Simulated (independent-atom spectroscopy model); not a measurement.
## Ho₆Ni₂Sn: electron backscattering and penetration

Material: Ho₆Ni₂Sn, density 9.07 g/cm³ (from a DFT-relaxed cell). Monte Carlo simulation with 6000 electron tracks, free-atom Dirac elastic cross sections and the Joy-Luo stopping power; no straggling, secondaries or channelling.

Beam tilt 60° from the normal.

```
beam (keV)  backscatter coefficient  mean exit energy / beam energy  depth holding 99 % of tracks (nm)  median deposition depth (nm)  radius holding 90 % of exits (nm)
         2                     0.56                            0.75                                 34                           7.1                                 20
        20                     0.62                            0.82                                970                           250                                550
        50                     0.61                            0.84                               4300                          1200                               2300
```

Run: 1.5 s of CPU time on 1 thread of Intel(R) Xeon(R) Processor @ 2.60GHz (shared host), peak memory 0.87 GiB.
